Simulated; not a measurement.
Input file for the unnamed code:

Unnamed-code input:
```yaml
crystal:
  lattice:
    - [2.7581435913, 0.0, 0.0]
    - [-1.3790717956, 2.3886224174, 0.0]
    - [0.0, 0.0, 4.4613667631]
  atoms:
    - { symbol: Re, position: [0.3333333333, 0.6666666667, 0.25] }
    - { symbol: Re, position: [0.6666666667, 0.3333333333, 0.75] }
kpoints:
  mp_grid: { grid: [17, 17, 9] }
  band_path:
    path:
      - [[0.0, 0.0, 0.0], [0.5, 0.0, 0.0], [0.3333333333, 0.3333333333, 0.0], [0.0, 0.0, 0.0], [0.0, 0.0, 0.5], [0.5, 0.0, 0.5], [0.3333333333, 0.3333333333, 0.5], [0.0, 0.0, 0.5]]  # Γ-M-K-Γ-A-L-H-A
      - [[0.5, 0.0, 0.5], [0.5, 0.0, 0.0]]  # L-M
      - [[0.3333333333, 0.3333333333, 0.5], [0.3333333333, 0.3333333333, 0.0]]  # H-K
    npoints: 12
hamiltonian:
  xc: r2scan
  pseudopotentials: { paw: { folder: ./paw }, kind: paw }
scf:
  n_extra_bands: 8
  convergence: { dr2_threshold: 0.0000000001 }
  occupations: { method: gaussian, width: 0.1 }
checkpoint: { write: metal.run }
output:
  forces: true
  stress: true
  eigenvalues: true
  cutoff_correction: 700 eV
  dos:
    e_range: [-15.0, 12.0]
    de: 0.05
    nscf_kmesh: { grid: [26, 26, 14] }
    projected: { site_lists: { cell: [Re] } }
```

Output (shortened):

```
Pseudopotentials: kind: paw
Pseudopotential: Re, paw, valence charge 15
Functional definition: r2SCAN
Crystal: 2 atoms, lattice volume = 29.392 Å³
Basis set: ecut = 500 eV, 713 PW (Γ), exchange–correlation on 96×96×144 points (64 copies of the dense FFT grid, shifted against one another)
Bands: 23, of which v1, the nominal top of the filled ones, is band 15 counted from 1 (14 counted from 0)
Symmetry: 24 space group operations
Space group: P63/mmc (ITA 194), of the structure as read, at distance tolerance 3.1e-5 Å
k-points: 165 of 2601
PAW frozen core: Re, regenerated for the run's functional
Initial density: superposition of atomic densities (chi_scale 0.1, normalization cell)
Initial wavefunctions: pseudopotential atomic-orbital guess
Eigensolver: davidson
Functional: x = r2scan, c = r2scan; τ floored in thin density (d = 2e-4 eV/Å³)
iter 1 solved again at ethr=2.72e-3 eV; its pass at ethr=3.10e-3 eV (dr2=8.16e-1 eV) is discarded
SCF iter   1: F=—  HF=-21763.915014 eV  |F-HF|=—  |Δ(HF+E_count)|=         —  Δρ=5.51e-2  dr2=8.17e-1  dr2_τ=6.11e-2  ethr=2.72e-3  ⟨swp⟩=1.1  Hψ=22614  notcnv=0
all-band conjugate gradients solve this SCF's bands
preconditioner: auto → none
SCF iter   2: F=—  HF=-21763.807827 eV  |F-HF|=—  |Δ(HF+E_count)|=   1.07e-1  Δρ=3.19e-2  dr2=2.54e-1  dr2_τ=1.84e-2  ethr=2.72e-3  ⟨swp⟩=2.3  Hψ=5486  notcnv=0  defer=1
SCF iter   3: F=—  HF=-21763.767316 eV  |F-HF|=—  |Δ(HF+E_count)|=   4.05e-2  Δρ=3.05e-3  dr2=2.19e-3  dr2_τ=3.86e-4  ethr=8.45e-4  ⟨swp⟩=2.8  Hψ=7235  notcnv=0  defer=75
SCF iter   4: F=—  HF=-21763.767937 eV  |F-HF|=—  |Δ(HF+E_count)|=   6.21e-4  Δρ=5.01e-4  dr2=6.25e-5  dr2_τ=1.23e-5  ethr=7.30e-6  ⟨swp⟩=2.2  Hψ=5942  notcnv=0  defer=75
SCF iter   5: F=—  HF=-21763.767928 eV  |F-HF|=—  |Δ(HF+E_count)|=   9.21e-6  Δρ=5.86e-5  dr2=5.55e-7  dr2_τ=1.16e-7  ethr=2.08e-7  ⟨swp⟩=2.8  Hψ=5784  notcnv=0  defer=75
SCF iter   6: F=—  HF=-21763.767926 eV  |F-HF|=—  |Δ(HF+E_count)|=   2.09e-6  Δρ=1.35e-5  dr2=2.07e-8  dr2_τ=5.85e-9  ethr=1.85e-9  ⟨swp⟩=2.2  Hψ=6074  notcnv=0  defer=75
SCF iter   7: F=—  HF=-21763.767926 eV  |F-HF|=—  |Δ(HF+E_count)|=   2.93e-8  Δρ=2.46e-6  dr2=9.81e-10  dr2_τ=1.75e-10  ethr=6.90e-11  ⟨swp⟩=2.4  Hψ=5795  notcnv=0  defer=75
SCF iter   8: F=-21763.767926 eV  HF=-21763.767926 eV  |F-HF|=1.82e-11  |Δ(HF+E_count)|=  8.51e-10  Δρ=4.13e-7  dr2=2.38e-11  dr2_τ=2.23e-12  ethr=1.00e-12  ⟨swp⟩=6.6  Hψ=14667  notcnv=0
the search or the solves at the SCF's close seem to have found levels that the self-consistency loop had missed (the run counts 2) …
SCF 1 converged in 8 iterations: F = -21763.767926 eV  dr2 = 2.38e-11
NSCF: frozen V_eff on 111 k-points
NSCF: frozen V_eff on 560 k-points
SCF converged after 8 iterations
Free energy (F): -21763.767926 eV
Harris-Foulkes:  -21763.767926 eV  (|F-HF|=1.82e-11)
Internal energy: -21763.761153 eV  (E = F + TS)
E sigma→0 (E₀):  -21763.764540 eV
Entropy (-TS):   -0.006773 eV (-3.386 meV/atom)
Estimated correction to a cutoff of 700 eV: -0.001607 eV
Fermi energy:    23.865471 eV
--- Per-component energies (eV) ---
  E_band       = -172.405776
  E_kinetic    = 1046.983367
  E_local      = -1543.594911  (includes V_loc(G=0)·N_el)
  E_nonlocal   = 162.222119
  E_hartree    = 540.025008
  E_xc         = -674.190520
  E_vxc        = -642.136615  (∫ρ·V_xc dr)
  E_paw        = -17474.100702  (= ΣΔE_a)
  E_vpaw       = -309.458486  (= ΣTr[D̂ρ^β])
  E_aug_tail   = 0.000033  (compensation charges beyond the density's cutoff)
  E_vtau       = 33.528561  (kinetic-family band-sum trace: ∫τ·v_τ [+ j·A + Jᵃ·Aᵃ] dr)
  E_ewald      = -3820.163470
  E_core_change = -0.942077  (= ΣΔE_core)
  E_smearing   = -0.006773  (= −TS)
  E_closure    =  0.000000  (closes the sum)
  Σ components = -21763.767926   (vs F -21763.767926, Δ=0.00e0)
  [band-id]    e_kinetic+e_local+e_nonlocal+2·e_hartree+e_vxc+e_vpaw+e_augmentation_tail+e_vtau = -172.405916   (vs E_band -172.405776, Δ=-1.41e-4)
--- Forces (eV/Å), atoms counted from 1 ---
  atom   1  Re     0.00000000     0.00000000     0.00000000
  atom   2  Re     0.00000000     0.00000000     0.00000000
  max |Σ_I F_I| component: 3.70e-17 eV/Å
--- Stress (GPa, compression-positive) ---
       -0.003700       0.000000       0.000000
        0.000000      -0.003700       0.000000
        0.000000       0.000000       0.010318
  P = ⅓ Tr σ = 0.0010 GPa (0.010 kbar)
  The stress holds the Pulay correction. Without it, at fixed plane waves, as pw.x and ABINIT print it: P = -0.0111 GPa
  The stress includes an estimate of the error left by incomplete SCF convergence (largest component 0.0003 GPa).
--- Band table (eV; the first three rows and the last of 165) ---
  k-point 0: bands = ["-57.9049", "-57.7672", "-19.7929", "-18.6571", "-18.6571", "-18.4719", "-18.4719", "-18.4544", "13.5174", "16.9293", "22.2209", "22.2609", "22.2609", "23.1233", "23.1233", "24.1174", "24.1174", "24.3813", "27.4214", "27.4214", "34.3832", "37.9036", "39.9428"]
  k-point 1: bands = ["-57.9007", "-57.7714", "-19.7551", "-18.6515", "-18.6515", "-18.4977", "-18.4775", "-18.4775", "13.6732", "16.9376", "22.1273", "22.1856", "22.1856", "23.0273", "23.0273", "23.9558", "24.3336", "24.3336", "27.4378", "27.4378", "35.0091", "37.5424", "40.6861"]
  k-point 2: bands = ["-57.8889", "-57.7834", "-19.6456", "-18.6356", "-18.6356", "-18.6213", "-18.4938", "-18.4938", "14.1225", "16.9241", "21.8791", "22.0581", "22.0581", "22.7851", "22.7851", "22.9915", "24.8680", "24.8680", "27.4224", "27.4224", "36.6013", "37.1336", "39.9986"]
  k-point 164: bands = ["-57.7425", "-57.7409", "-19.5310", "-19.5206", "-19.2596", "-19.1918", "-18.7079", "-18.6955", "18.9410", "19.0911", "19.9245", "20.1344", "21.5479", "21.6015", "23.8053", "24.2274", "27.3758", "27.5107", "33.1411", "33.4271", "34.9735", "35.4139", "36.7587"]
  band table: 23 of 23 bands, residual norms ≤ 1.0e-3 eV
```

Cost: very roughly 30 core-seconds on shared cores.

Space group P6_3/mmc (hcp (Mg type)). The r²SCAN relaxation kept the symmetry of its start; of distortions, only those at the zone centre were tested. No spin polarisation was allowed. Axis ratios of metals converge slowly with the k-mesh, so a and c are less sure than the volume. Scalar-relativistic: spin–orbit coupling is off unless named, which matters more the heavier the elements.

Potentials: the earlier of the program's two PAW sets. The files were generated under PBE; for other functionals the program regenerates the frozen cores, and for LDA and PBEsol the local potential too.

The unnamed code is a plane-wave DFT program.
